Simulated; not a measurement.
Simulated. Plane-wave DFT: natural occupations of the f shells on orthogonalised atomic orbitals at the end of the run, rising, by spin; atoms or cell relaxed as the task says.

```
cell
1.0
     4.9686    0.0000    3.9488
    -2.4843    4.3030    3.9488
    -2.4843   -4.3030    3.9488
Eu Ni
3 15
Direct
  0.0000 0.0000 0.0000
  0.3333 0.3333 0.3333
  0.6667 0.6667 0.6667
  0.0000 0.3333 0.6667
  0.3333 0.6667 0.0000
  0.6667 0.0000 0.3333
  0.3333 0.0000 0.6667
  0.6667 0.3333 0.0000
  0.0000 0.6667 0.3333
  0.5000 0.0000 0.0000
  0.8333 0.3333 0.3333
  0.1667 0.6667 0.6667
  0.3333 0.3333 0.8333
  0.6667 0.6667 0.1667
  0.0000 0.0000 0.5000
  0.6667 0.1667 0.6667
  0.0000 0.5000 0.0000
  0.3333 0.8333 0.3333
```

Starting moments (μB): Eu number 1 7.16, Eu number 2 7.16, Eu number 3 7.16, Ni number 1 -0.5, Ni number 2 -0.5, Ni number 3 -0.5, Ni number 4 -0.5, Ni number 5 -0.5, Ni number 6 -0.5, Ni number 7 -0.56, Ni number 8 -0.56, Ni number 9 -0.56, Ni number 10 -0.56, Ni number 11 -0.56, Ni number 12 -0.56, Ni number 13 -0.56, Ni number 14 -0.56, Ni number 15 -0.56; others 0.

| quantity | value |
| --- | --- |
| cell charge | 0 e |
| spin | collinear |
| scf start | atoms |
| lower state search | off |
| functional | PBE |
| wave cutoff | 420 eV |
| k mesh | 4, 4, 4 |
| k shift | 0.5, 0.5, 0.5 mesh steps |
| gaussian smearing | 0.05 eV |
| task | single point |

Question: How are the f shells occupied at the end?

Answer: 

| shell atom | shell element | shell spin | shell occupation 1 (e) | shell occupation 2 (e) | shell occupation 3 (e) | shell occupation 4 (e) | shell occupation 5 (e) | shell occupation 6 (e) | shell occupation 7 (e) |
| --- | --- | --- | --- | --- | --- | --- | --- | --- | --- |
| 1 | Eu | up | 0.85 | 0.92 | 0.92 | 0.96 | 0.96 | 0.98 | 0.99 |
| 1 | Eu | down | 0.01 | 0.01 | 0.01 | 0.01 | 0.01 | 0.01 | 0.01 |
| 2 | Eu | up | 0.85 | 0.92 | 0.92 | 0.96 | 0.96 | 0.98 | 0.99 |
| 2 | Eu | down | 0.01 | 0.01 | 0.01 | 0.01 | 0.01 | 0.01 | 0.01 |
| 3 | Eu | up | 0.85 | 0.92 | 0.92 | 0.96 | 0.96 | 0.98 | 0.99 |
| 3 | Eu | down | 0.01 | 0.01 | 0.01 | 0.01 | 0.01 | 0.01 | 0.01 |

Caveats: 4f shell without a U, which puts 4f levels too near the Fermi level; occupations loosely converged; open f or d shells may hold a state above the lowest.

Wall-clock times: PBE single point (18 atoms), 34 s; PBE cell relaxation (6 atoms), 62 s. They ran on 8 threads of Arm Neoverse V1. Launch command: `dft run input.yaml --threads 8 --pin off --max-ram 14336MiB --backend cpu --events-out ev --progress --plain --runs-dir out`. Each time covers all that its run computed. The hosts were shared, and the program was a development build.
